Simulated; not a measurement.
GaN (wurtzite, P6_3mc) under volume change, plane-wave PAW PBEsol, shape and atoms relaxed at each volume.

```tsv
V (Å³/atom)	E − E(relaxed) (meV/atom)	P (GPa)	gap on the k-mesh (eV)
10.350	63.9	21.78	2.50
10.691	26.8	13.32	2.28
11.032	6.3	6.12	2.08
11.373	0.0	-0.01	1.88
11.715	5.7	-5.22	1.68
12.056	21.7	-9.65	1.49
12.397	46.3	-13.41	1.31
```

Question: What does a third-order Birch–Murnaghan fit give for V₀, B₀ and B′?

Answer: V₀ = 11.37 Å³/atom, B₀ = 188 GPa, B′ = 4.4.

Question: How does the gap respond to pressure near equilibrium?

Answer: dE_g/d ln V ≈ -6.6 eV, so dE_g/dP = −(dE_g/d ln V)/B₀ ≈ 35 meV/GPa (for the gap sampled on this mesh).

The cell was relaxed with PBEsol under the symmetry of its start. Scalar-relativistic: spin–orbit coupling is off unless named, which matters more the heavier the elements.

Potentials: the earlier of the program's two PAW sets. The files were generated under PBE; for other functionals the program regenerates the frozen cores, and for LDA and PBEsol the local potential too.
